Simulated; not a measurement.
## Convergence of MnPt$_{3}$ with the plane-wave cutoff

Computed with DFT r2SCAN, scalar-relativistic, plane waves, PAW.

```xyz
4
Lattice="3.8970 0.0000 0.0000 0.0000 3.8970 0.0000 0.0000 0.0000 3.8970" Properties=species:S:1:pos:R:3 pbc="T T T"
Mn    0.0000    0.0000    0.0000
Pt    0.0000    1.9485    1.9485
Pt    1.9485    0.0000    1.9485
Pt    1.9485    1.9485    0.0000
```

```json
{"Γ-centred k-mesh": "12×12×12", "occupation rule": "Gaussian smearing, 0.1 eV", "list of starting moments (μB, in atom order)": "4.44 0.21 0.21 0.21", "check for lower electronic states after the SCF": "asked for but not made", "valence charge of the PAW sets": "Mn 15, Pt 18"}
```

The atoms are held and the plane-wave cutoff is swept. Energies are extrapolated to zero smearing and count from the reference run, 850 eV. The cell isn't necessarily relaxed at this level. Spin–orbit coupling is left out. Pressure is positive in compression and holds a correction for the finite cutoff (Pulay stress).

Times are rough; the reference took 4.5 min on 1 thread of Arm Neoverse V2 (shared host), peak memory 1.2 GiB.

```csv
cutoff (eV),ΔE (meV/atom),P (GPa),cell moment (μB),plane waves at Γ,wall time (s)
150,52474,-74.70,4.33,251,34
200,10588,3.04,4.82,389,44
250,1476,7.38,4.56,515,53
300,153,1.67,4.56,739,60
350,16.1,2.05,4.55,895,65
380,8.41,2.11,4.55,1021,88
460,4.65,2.11,4.55,1357,110
500,3.33,2.13,4.55,1503,120
520,2.87,2.13,4.55,1575,120
600,1.77,2.14,4.55,1935,150
700,0.98,2.13,4.55,2517,200
850,0.00,2.13,4.55,3287,270
```

The check for lower electronic states wasn't made in the runs 150, 200, 250, 300, 350, 380, 460, 500, 520, 600, 700, 850. Moments started parallel; other magnetic orders weren't tried and can lie lower.